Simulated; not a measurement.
Input:

Input:
```yaml
crystal:
  lattice:
    - [3.3593791708, 0.0, 0.0]
    - [-1.6796895854, 2.9093077029, 0.0]
    - [0.0, 0.0, 4.1327430791]
  atoms:
    - { symbol: B, position: [0.0, 0.0, 0.0] }
    - { symbol: B, position: [0.0, 0.0, 0.5] }
    - { symbol: Rh, position: [0.6666666667, 0.3333333333, 0.75] }
    - { symbol: Rh, position: [0.3333333333, 0.6666666667, 0.25] }
kpoints:
  mp_grid: { grid: [14, 14, 10] }
  band_path:
    path:
      - [[0.0, 0.0, 0.0], [0.5, 0.0, 0.0], [0.3333333333, 0.3333333333, 0.0], [0.0, 0.0, 0.0], [0.0, 0.0, 0.5], [0.5, 0.0, 0.5], [0.3333333333, 0.3333333333, 0.5], [0.0, 0.0, 0.5]]  # Γ-M-K-Γ-A-L-H-A
      - [[0.5, 0.0, 0.5], [0.5, 0.0, 0.0]]  # L-M
      - [[0.3333333333, 0.3333333333, 0.5], [0.3333333333, 0.3333333333, 0.0]]  # H-K
    npoints: 12
hamiltonian:
  xc: r2scan
  pseudopotentials: { kind: paw }
scf:
  n_extra_bands: 8
  convergence: { dr2_threshold: 0.0000000001 }
  occupations: { method: gaussian, width: 0.05 }
checkpoint: { write: metal.run }
output:
  forces: true
  stress: true
  eigenvalues: true
  cutoff_correction: 700 eV
  dos:
    e_range: [-15.0, 12.0]
    de: 0.05
    nscf_kmesh: { grid: [21, 21, 15] }
    projected: { site_lists: { cell: [B, Rh] } }
```

Output (shortened):

```
Pseudopotential: B, paw, valence charge 3
Pseudopotential: Rh, paw, valence charge 17
Functional definition: r2SCAN
Crystal: 4 atoms, lattice volume = 40.391 Å³
Basis set: ecut = 500 eV, 1011 PW (Γ), exchange–correlation on 100×100×128 points (64 copies of the dense FFT grid, shifted against one another)
Bands: 28, of which v1, the nominal top of the filled ones, is band 20 counted from 1 (19 counted from 0)
Symmetry: 24 space group operations
Space group: P63/mmc (ITA 194), of the structure as read, at distance tolerance 3.4e-5 Å
k-points: 144 of 1960
SCF iter   1: F=—  HF=-13145.357908 eV  |F-HF|=—  |Δ(HF+E_count)|=         —  Δρ=1.35e-2  dr2=8.21e-2  dr2_τ=1.73e-1  ethr=1.77e-3  ⟨swp⟩=6.1  Hψ=17521  notcnv=0  defer=25
preconditioner: auto → Kerker (q_TF=auto, 2.724 Å⁻¹)
SCF iter   2: F=—  HF=-13145.400524 eV  |F-HF|=—  |Δ(HF+E_count)|=   4.26e-2  Δρ=6.84e-3  dr2=1.15e-2  dr2_τ=2.13e-3  ethr=2.05e-4  ⟨swp⟩=2.0  Hψ=7671  notcnv=0  defer=393
SCF iter   3: F=—  HF=-13145.399902 eV  |F-HF|=—  |Δ(HF+E_count)|=   6.23e-4  Δρ=2.40e-3  dr2=1.20e-3  dr2_τ=6.27e-5  ethr=2.87e-5  ⟨swp⟩=2.0  Hψ=4437  notcnv=0  defer=393
SCF iter   4: F=—  HF=-13145.400033 eV  |F-HF|=—  |Δ(HF+E_count)|=   1.31e-4  Δρ=4.63e-4  dr2=7.36e-5  dr2_τ=4.33e-6  ethr=2.99e-6  ⟨swp⟩=2.9  Hψ=7005  notcnv=0  defer=393
SCF iter   5: F=—  HF=-13145.400066 eV  |F-HF|=—  |Δ(HF+E_count)|=   3.34e-5  Δρ=1.60e-4  dr2=1.19e-5  dr2_τ=1.96e-6  ethr=1.84e-7  ⟨swp⟩=2.1  Hψ=5301  notcnv=0  defer=393
SCF iter   6: F=—  HF=-13145.400066 eV  |F-HF|=—  |Δ(HF+E_count)|=   8.20e-8  Δρ=3.84e-5  dr2=7.00e-7  dr2_τ=1.64e-8  ethr=2.98e-8  ⟨swp⟩=2.2  Hψ=5057  notcnv=0  defer=393
SCF iter   7: F=—  HF=-13145.400067 eV  |F-HF|=—  |Δ(HF+E_count)|=   1.20e-6  Δρ=6.50e-6  dr2=1.26e-8  dr2_τ=3.68e-9  ethr=1.75e-9  ⟨swp⟩=2.0  Hψ=5299  notcnv=0  defer=393
SCF iter   8: F=—  HF=-13145.400067 eV  |F-HF|=—  |Δ(HF+E_count)|=   3.11e-9  Δρ=1.39e-6  dr2=6.86e-10  dr2_τ=4.50e-11  ethr=3.15e-11  ⟨swp⟩=2.8  Hψ=6373  notcnv=0  defer=393
SCF iter   9: F=-13145.400067 eV  HF=-13145.400067 eV  |F-HF|=1.82e-12  |Δ(HF+E_count)|=  1.40e-10  Δρ=3.29e-7  dr2=4.05e-11  dr2_τ=2.13e-12  ethr=1.00e-12  ⟨swp⟩=9.2  Hψ=16999  notcnv=0
SCF 1 converged in 9 iterations: F = -13145.400067 eV  dr2 = 4.05e-11
NSCF: frozen V_eff on 111 k-points
NSCF: frozen V_eff on 384 k-points
SCF converged after 9 iterations
Free energy (F): -13145.400067 eV
Harris-Foulkes:  -13145.400067 eV  (|F-HF|=1.82e-12)
Internal energy: -13145.399593 eV  (E = F + TS)
E sigma→0 (E₀):  -13145.399830 eV
Entropy (-TS):   -0.000474 eV (-0.119 meV/atom)
Estimated correction to a cutoff of 700 eV: -0.002722 eV
Fermi energy:    19.435667 eV
--- Per-component energies (eV) ---
  E_band       = -252.946107
  E_kinetic    = 1245.786094
  E_local      = -3685.817540  (includes V_loc(G=0)·N_el)
  E_nonlocal   = 733.265972
  E_hartree    = 1338.618098
  E_xc         = -497.851955
  E_vxc        = -713.583903  (∫ρ·V_xc dr)
  E_paw        = -7369.451501  (= ΣΔE_a)
  E_vpaw       = -556.718070  (= ΣTr[D̂ρ^β])
  E_aug_tail   = 0.001244  (compensation charges beyond the density's cutoff)
  E_vtau       = 46.884276  (kinetic-family band-sum trace: ∫τ·v_τ [+ j·A + Jᵃ·Aᵃ] dr)
  E_ewald      = -4909.173201
  E_core_change = -0.776803  (= ΣΔE_core)
  E_smearing   = -0.000474  (= −TS)
  E_closure    = 0.000000  (closes the sum)
  Σ components = -13145.400067   (vs F -13145.400067, Δ=0.00e0)
  [band-id]    e_kinetic+e_local+e_nonlocal+2·e_hartree+e_vxc+e_vpaw+e_augmentation_tail+e_vtau = -252.945732   (vs E_band -252.946107, Δ=3.75e-4)
--- Forces (eV/Å), atoms counted from 1 ---
  atom   1  B      0.00000000     0.00000000     0.00000000
  atom   2  B      0.00000000     0.00000000     0.00000000
  atom   3  Rh     0.00000000     0.00000000     0.00000000
  atom   4  Rh     0.00000000     0.00000000     0.00000000
  max |Σ_I F_I| component: 7.40e-17 eV/Å
--- Stress (GPa, compression-positive) ---
        0.002205       0.000000       0.000000
        0.000000       0.002205       0.000000
        0.000000       0.000000       0.002190
  P = ⅓ Tr σ = 0.0022 GPa (0.022 kbar)
--- Band table (eV; the first three rows and the last of 144) ---
  k-point 0: bands = ["-62.0994", "-62.0345", "-29.3223", "-29.3223", "-29.2311", "-29.2104", "-29.2104", "-28.8539", "6.1242", "10.8409", "12.8945", "12.8945", "15.2115", "15.3434", "15.3434", "15.8006", "15.8006", "16.3362", "16.3362", "16.8544", "19.4726", …
  k-point 1: bands = ["-62.0979", "-62.0361", "-29.3195", "-29.3195", "-29.2223", "-29.2132", "-29.2132", "-28.8635", "6.2111", "10.6772", "12.8758", "12.8758", "15.1965", "15.3050", "15.3050", "15.4838", "15.4838", "16.8196", "16.8196", "16.8236", "19.7951", …
  k-point 2: bands = ["-62.0932", "-62.0407", "-29.3116", "-29.3116", "-29.2211", "-29.2211", "-29.1965", "-28.8913", "6.4679", "10.2218", "12.8517", "12.8517", "14.6586", "14.6586", "15.2246", "15.8646", "15.8646", "16.7251", "17.3985", "17.3985", "20.6438", …
  k-point 143: bands = ["-62.0621", "-62.0621", "-29.3738", "-29.3738", "-29.3164", "-29.3164", "-28.9720", "-28.9720", "9.4697", "9.4697", "12.7673", "12.7673", "15.2789", "15.2789", "15.5405", "15.5405", "16.9195", "16.9195", "17.3147", "17.3147", …
```

Cost: roughly 40 core-seconds on shared cores.

Space group P6_3/mmc (NiAs type). The first step of the workflow began from a Materials Project structure, measured or hypothetical; the Crystallography Open Database copy checked does not list it. Its standing as an ambient phase is unchecked. The r²SCAN relaxation kept the symmetry of its start; whether a distortion lowers the energy is not shown. The run is not spin-polarised. Scalar-relativistic: spin–orbit coupling is off unless named, which matters more the heavier the elements.

Potentials: the later of the program's two PAW sets.

The program is a plane-wave DFT code.
